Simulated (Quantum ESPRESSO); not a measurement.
# Ti4O6NF: input and log of a self-consistent run

Simulated, not a measurement. The program is pw.x of Quantum ESPRESSO 7.5 (plane-wave density functional theory). The cell is made up: 12 atoms on a fluorite lattice, with randomly drawn elements, strain and displacements, not relaxed. PseudoDojo standard norm-conserving files (v0.5 for PBE, v0.4.1 for LDA and PBEsol) set the functional; there is no spin polarisation, spin-orbit coupling or dispersion term, and the masses in the input are unused placeholders.

Input:

```
&control calculation='scf', pseudo_dir='./dojo.nc.sr.pbe.v0_5.standard.upf', outdir='./o', disk_io='low', tprnfor=.true., tstress=.true. /
&system ibrav=0, nat=12, ntyp=4, nbnd=54, ecutwfc=105.61755193, nosym=.true., tot_charge=0,
 occupations='smearing', smearing='fd', degauss=0.0018374661
/
&electrons conv_thr=7.350e-09, electron_maxstep=60, /
ATOMIC_SPECIES
F 1.0 F.upf
N 1.0 N.upf
O 1.0 O.upf
Ti 1.0 Ti.upf
CELL_PARAMETERS angstrom
4.8865 -0.0125 -0.036
-0.0125 4.8799 0.0067
-0.036 0.0067 4.7732
ATOMIC_POSITIONS angstrom
Ti 0.0212 0.0122 -0.0033
Ti -0.0068 2.4729 2.3617
Ti 2.4551 0.0315 2.3506
Ti 2.4396 2.4494 -0.0397
O 1.2442 1.3108 1.2732
O 1.1833 1.2367 3.5228
O 1.2778 3.6769 1.2233
O 1.2201 3.739 3.5309
O 3.6299 1.2949 1.2017
O 3.6111 1.206 3.551
N 3.6664 3.7022 1.1542
F 3.6161 3.707 3.558
K_POINTS automatic
7 7 7 1 1 1
```

The log is shortened where brackets say so; the opening notice, blank lines, dates and the lines on written files are dropped, and the path of the files is cut. It prints rydbergs, bohrs and kilobars, and counts compression as positive stress. With no partly filled state, the Fermi energy that it prints is only some level between the filled and the empty states on the mesh, and need not lie in the true gap.

```
     Program PWSCF v.7.5
     Parallel version (MPI & OpenMP), running on       4 processor cores
     Number of MPI processes:                 4
     Threads/MPI process:                     1
     [start-up lines left out]
     bravais-lattice index     =            0
     lattice parameter (alat)  =       9.2344  a.u.
     unit-cell volume          =     768.0461 (a.u.)^3
     number of atoms/cell      =           12
     number of atomic types    =            4
     number of electrons       =        96.00
     number of Kohn-Sham states=           54
     kinetic-energy cutoff     =     105.6176  Ry
     charge density cutoff     =     422.4702  Ry
     scf convergence threshold =      7.3E-09
     mixing beta               =       0.7000
     number of iterations used =            8  plain     mixing
     Exchange-correlation= PBE
                           (   1   4   3   4   0   0   0)
     [axes and pseudopotential details left out]
   Cartesian axes
     site n.     atom                  positions (alat units)
         1        Ti     tau(   1) = (   0.0043384   0.0024966  -0.0006753  )
         2        Ti     tau(   2) = (  -0.0013915   0.5060523   0.4832965  )
         3        Ti     tau(   3) = (   0.5024098   0.0064461   0.4810250  )
         4        Ti     tau(   4) = (   0.4992379   0.5012433  -0.0081242  )
         5        O      tau(   5) = (   0.2546121   0.2682411   0.2605467  )
         6        O      tau(   6) = (   0.2421496   0.2530773   0.7209031  )
         7        O      tau(   7) = (   0.2614880   0.7524380   0.2503352  )
         8        O      tau(   8) = (   0.2496803   0.7651461   0.7225607  )
         9        O      tau(   9) = (   0.7428199   0.2649873   0.2459150  )
        10        O      tau(  10) = (   0.7389727   0.2467949   0.7266739  )
        11        N      tau(  11) = (   0.7502893   0.7576154   0.2361946  )
        12        F      tau(  12) = (   0.7399959   0.7585976   0.7281064  )
     number of k points=   172  Fermi-Dirac smearing, width (Ry)=  0.0018
     Number of k-points >= 100: set verbosity='high' to print them.
     Dense  grid:   112679 G-vectors     FFT dimensions: (  64,  64,  60)
     Estimated max dynamical RAM per process >     674.84 MB
     Estimated total dynamical RAM >       2.56 GB
     Initial potential from superposition of free atoms
     starting charge      95.9936, renormalised to      96.0000
     Starting wfcs are   72 randomized atomic wfcs
     total cpu time spent up to now is       13.5 secs
     per-process dynamical memory:   619.8 Mb
     Self-consistent Calculation
     iteration #  1     ecut=   105.62 Ry     beta= 0.70
     Davidson diagonalization with overlap
     ethr =  1.00E-02,  avg # of iterations =  2.0
     total cpu time spent up to now is       36.8 secs
     total energy              =    -740.84870105 Ry
     estimated scf accuracy    <       6.33986791 Ry
     iteration #  2     ecut=   105.62 Ry     beta= 0.70
     Davidson diagonalization with overlap
     ethr =  6.60E-03,  avg # of iterations =  8.6
     total cpu time spent up to now is       87.0 secs
     total energy              =    -732.50632003 Ry
     estimated scf accuracy    <      91.49647052 Ry
     iteration #  3     ecut=   105.62 Ry     beta= 0.70
     Davidson diagonalization with overlap
     ethr =  6.60E-03,  avg # of iterations =  6.8
     total cpu time spent up to now is      129.3 secs
     total energy              =    -744.42250691 Ry
     estimated scf accuracy    <       1.36084889 Ry
     iteration #  4     ecut=   105.62 Ry     beta= 0.70
     Davidson diagonalization with overlap
     ethr =  1.42E-03,  avg # of iterations =  5.0
     total cpu time spent up to now is      155.6 secs
     total energy              =    -744.50650110 Ry
     estimated scf accuracy    <       1.09438096 Ry
     iteration #  5     ecut=   105.62 Ry     beta= 0.70
     Davidson diagonalization with overlap
     ethr =  1.14E-03,  avg # of iterations =  2.0
     total cpu time spent up to now is      178.1 secs
     total energy              =    -744.31972582 Ry
     estimated scf accuracy    <       0.77822119 Ry
     [iterations 6 to 17 left out]
     iteration # 18     ecut=   105.62 Ry     beta= 0.70
     Davidson diagonalization with overlap
     ethr =  9.05E-10,  avg # of iterations =  5.4
     total cpu time spent up to now is      605.2 secs
     total energy              =    -744.39484811 Ry
     estimated scf accuracy    <       0.00000024 Ry
     iteration # 19     ecut=   105.62 Ry     beta= 0.70
     Davidson diagonalization with overlap
     ethr =  2.46E-10,  avg # of iterations =  3.7
     total cpu time spent up to now is      632.0 secs
     total energy              =    -744.39484811 Ry
     estimated scf accuracy    <       0.00000010 Ry
     iteration # 20     ecut=   105.62 Ry     beta= 0.70
     Davidson diagonalization with overlap
     ethr =  1.07E-10,  avg # of iterations =  5.6
     total cpu time spent up to now is      664.2 secs
     total energy              =    -744.39484813 Ry
     estimated scf accuracy    <          7.4E-09 Ry
     iteration # 21     ecut=   105.62 Ry     beta= 0.70
     Davidson diagonalization with overlap
     ethr =  7.70E-12,  avg # of iterations =  6.5
     total cpu time spent up to now is      702.1 secs
     total energy              =    -744.39484813 Ry
     estimated scf accuracy    <          8.3E-09 Ry
     iteration # 22     ecut=   105.62 Ry     beta= 0.70
     Davidson diagonalization with overlap
     ethr =  7.70E-12,  avg # of iterations =  5.0
     total cpu time spent up to now is      730.5 secs
     End of self-consistent calculation
     Number of k-points >= 100: set verbosity='high' to print the bands.
     the Fermi energy is    12.6281 ev
!    total energy              =    -744.39484814 Ry
     estimated scf accuracy    <          3.0E-10 Ry
     smearing contrib. (-TS)   =      -0.00000000 Ry
     internal energy E=F+TS    =    -744.39484814 Ry
     The total energy is F=E-TS. E is the sum of the following terms:
     one-electron contribution =    -187.58255014 Ry
     hartree contribution      =     148.23673630 Ry
     xc contribution           =    -137.17463799 Ry
     ewald contribution        =    -567.87439631 Ry
     convergence has been achieved in  22 iterations
     Forces acting on atoms (cartesian axes, Ry/au):
     atom    1 type  4   force =     0.02309076    0.02060631    0.08480697
     atom    2 type  4   force =     0.02870872   -0.02304778   -0.08183782
     atom    3 type  4   force =    -0.02877782    0.03281254   -0.08060192
     atom    4 type  4   force =    -0.02807387   -0.02884167    0.08922876
     atom    5 type  3   force =    -0.01914900   -0.02516281   -0.06626255
     atom    6 type  3   force =    -0.00693355    0.02574572    0.05867104
     atom    7 type  3   force =    -0.02713052    0.01112487   -0.03850826
     atom    8 type  3   force =    -0.02269010   -0.01653181    0.04493244
     atom    9 type  3   force =     0.02083503   -0.00832385   -0.02202696
     atom   10 type  3   force =     0.01438467    0.01681683    0.02557119
     atom   11 type  2   force =     0.02791064    0.01967213   -0.00879889
     atom   12 type  1   force =     0.01782504   -0.02487048   -0.00517400
     Total force =     0.230691     Total SCF correction =     0.000052
     Computing stress (Cartesian axis) and pressure
          total   stress  (Ry/bohr**3)                   (kbar)     P=       19.09
  -0.00015881   0.00002499   0.00003798          -23.36        3.68        5.59
   0.00002499  -0.00010158  -0.00001418            3.68      -14.94       -2.09
   0.00003798  -0.00001418   0.00064967            5.59       -2.09       95.57
     init_run     :     12.88s CPU     13.25s WALL (       1 calls)
     electrons    :    716.00s CPU    717.09s WALL (       1 calls)
     forces       :      4.09s CPU      4.11s WALL (       1 calls)
     stress       :     14.08s CPU     14.41s WALL (       1 calls)
     [timing details left out]
     PWSCF        :  12m27.33s CPU  12m29.25s WALL
     JOB DONE.
```

In other units: free energy -10128.008 eV for the cell, pressure 1.91 GPa, largest force component 2.294 eV/Å. This run is the check on a run of the same cell at a cutoff of 1143 eV and k mesh 5 x 5 x 5: rerunning at a cutoff of 1437 eV and k mesh 7 x 7 x 7 moved values by no more than 0.002 eV in energy, 0.05 GPa in stress and 0.006 eV/Å in force.